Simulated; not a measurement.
Monolayer Nb$_{2}$NO$_{2}$ (M2XT2 MXene (fcc sites)-type, P-3m1 in the vacuum cell, 5 atoms) under equal strain ε along x and y, atoms relaxed, the unnamed program at the r²SCAN+D4 level (PAW). Strained cells keep size and symmetry, so buckling is not allowed; words on stability below refer to the unstrained layer.

```csv
ε (%),tension xx (N/m)
-4,-17.19
-2,-8.03
0,0.00
2,?
4,12.49
```

Question: Fit the shown tensions and predict the withheld one.

Answer: A parabola gives σ = -0.01 + 371.1ε + (-1464)ε² N/m, whose slope estimates C11 + C12. At ε = 0.02 that is 6.83 N/m. The run itself gave 6.87 N/m.

The layer was typed in or built on a layer type; whether it exists free-standing was not checked. The cell was relaxed with r²SCAN+D4 under the symmetry of its start; its stability against distortions is not shown here. The workflow began spin-polarised and lost its moments.

Potentials: the later of the program's two PAW sets.
